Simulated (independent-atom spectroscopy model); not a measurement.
**X-ray reflectivity of Pd / In / GaN**

Simulated: specular X-ray reflectivity by Parratt recursion with Névot-Croce roughness and Henke factors; no beam divergence or background; θ is the grazing angle of incidence, not 2θ. Photon energy 8047.8 eV; layers from the top.

```
layer  density (g/cm³)  thickness (nm)  roughness of its top (nm)
   Pd            11.83            3.45                        0.6
   In             6.36            33.9                       0.25
  GaN             6.15       substrate                       0.29
```

(θ (°), log₁₀ R): (0.080, -0.02), (0.110, -0.02), (0.140, -0.03), (0.170, -0.04), (0.200, -0.04), (0.230, -0.05), (0.260, -0.07), (0.290, -0.09), (0.320, -0.13), (0.350, -0.26), (0.380, -0.42), (0.410, -0.55), (0.440, -0.67), (0.470, -0.75), (0.500, -0.87), (0.530, -0.95), (0.560, -1.02), (0.590, -1.13), (0.620, -1.22), (0.650, -1.29), (0.680, -1.39), (0.710, -1.49), (0.740, -1.56), (0.770, -1.64), (0.800, -1.76), (0.830, -1.86), (0.860, -1.93), (0.890, -2.04), (0.920, -2.17), (0.950, -2.27), (0.980, -2.35), (1.010, -2.49), (1.040, -2.64), (1.070, -2.75), (1.100, -2.86), (1.130, -3.04), (1.160, -3.25), (1.190, -3.38), (1.220, -3.54), (1.250, -3.86)

The reflectivity stays below one half from 0.38° on. Away from its ends the grid shows no minima deeper than 0.02 in log₁₀ R, and log₁₀ R is -3.9 at 1.25°. Above the critical angle this step would barely resolve the fastest fringes.
